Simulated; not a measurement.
Here is the system:

AlBW:
```cif
data_Al4B4W4
_chemical_formula_sum 'Al4 B4 W4'
_space_group_name_H-M_alt 'Cmcm'
_space_group_IT_number 63
_space_group_name_Hall '-C 2c 2'
_cell_length_a 3.17196
_cell_length_b 13.81279
_cell_length_c 3.08213
_cell_angle_alpha 90.000
_cell_angle_beta 90.000
_cell_angle_gamma 90.000
loop_
_space_group_symop_operation_xyz
  'x, y, z'
  '-x, -y, -z'
  '-x, -y, z+1/2'
  'x, y, -z+1/2'
  'x, -y, -z'
  '-x, y, z'
  '-x, y, -z+1/2'
  'x, -y, z+1/2'
  'x+1/2, y+1/2, z'
  '-x+1/2, -y+1/2, -z'
  '-x+1/2, -y+1/2, z+1/2'
  'x+1/2, y+1/2, -z+1/2'
  'x+1/2, -y+1/2, -z'
  '-x+1/2, y+1/2, z'
  '-x+1/2, y+1/2, -z+1/2'
  'x+1/2, -y+1/2, z+1/2'
loop_
_atom_site_label
_atom_site_type_symbol
_atom_site_symmetry_multiplicity
_atom_site_Wyckoff_symbol
_atom_site_fract_x
_atom_site_fract_y
_atom_site_fract_z
_atom_site_occupancy
Al1 Al 4 c 0.00000 0.69978 0.25000 1
B1 B 4 c 0.00000 0.53418 0.25000 1
W1 W 4 c 0.00000 0.09021 0.75000 1
```
(The calculation used a cell of 6 atoms; values per cell refer to that cell.)

This is the LDA-relaxed structure.

Q: All from plane-wave PAW LDA, unless another level is named. Predict the highest zone-centre frequency.

A: 755 cm⁻¹.

Q: What about the bulk modulus (Birch–Murnaghan fit)?

A: 2450 kbar.

The workflow started from a Materials Project entry (that database holds measured and hypothetical structures alike); the Crystallography Open Database files this formula in space group No. 63, but the cells were not matched. Its standing as an ambient phase is unchecked. Symmetry was held in the LDA relaxation; its stability against distortions is not shown here. No spin polarisation was allowed. As this level gives no gap, phonon frequencies hold no LO–TO term and depend on the k-mesh and smearing (Fermi–Dirac, 0.1 eV here). Spin–orbit coupling is left out wherever it is not named.

Potentials: the later of the program's two PAW sets.
